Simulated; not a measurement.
Bi2Se3:
```cif
data_Bi6Se9
_chemical_formula_sum 'Bi6 Se9'
_space_group_name_H-M_alt 'R-3m :H'
_space_group_IT_number 166
_space_group_name_Hall '-R 3 2"'
_cell_length_a 4.18969
_cell_length_b 4.18969
_cell_length_c 31.35238
_cell_angle_alpha 90.000
_cell_angle_beta 90.000
_cell_angle_gamma 120.000
loop_
_atom_site_label
_atom_site_type_symbol
_atom_site_symmetry_multiplicity
_atom_site_Wyckoff_symbol
_atom_site_fract_x
_atom_site_fract_y
_atom_site_fract_z
_atom_site_occupancy
Bi1 Bi 6 c 0.00000 0.00000 0.39555 1
Se1 Se 3 a 0.00000 0.00000 0.00000 1
Se2 Se 6 c 0.00000 0.00000 0.22127 1
```
(The calculation used a cell of 5 atoms; values per cell refer to that cell.)

Relaxed at zero pressure with plane-wave PAW PBE.

Problem. The volume is raised by 3 % and shape and atoms relax at that volume. What pressure results, and how do the axes share the change?

Solution. -0.1 GPa; a 0.0 %, b 0.0 %, c 3.0 %; the energy rises by 0 meV/atom.

Problem. The gap sampled on the k-mesh is 0.72 eV before. And after?

Solution. 0.78 eV.

Problem. Give the new structure.

Solution. 
Space group R-3m, hexagonal axes (No. 166); a = b = 4.191 Å, c = 32.279 Å, α = β = 90.00°, γ = 120.00°

```json
[
 {"atom": "Bi", "site": "6c", "symmetry": "3m", "x": "0.0000", "y": "0.0000", "z": "0.3938"},
 {"atom": "Se", "site": "3a", "symmetry": "-3m", "x": "0.0000", "y": "0.0000", "z": "0.0000"},
 {"atom": "Se", "site": "6c", "symmetry": "3m", "x": "0.0000", "y": "0.0000", "z": "0.2244"}
]
```

The phase is kept; no other phase was compared at this pressure.

The PBE relaxation kept the symmetry of its start. The volume moved by 16 % from the start of the relaxation. A crystal of weakly bound layers computed without a dispersion correction: the cell and the soft elastic constants depend strongly on that. Spin–orbit coupling is left out wherever it is not named.

Potentials: the later of the program's two PAW sets.
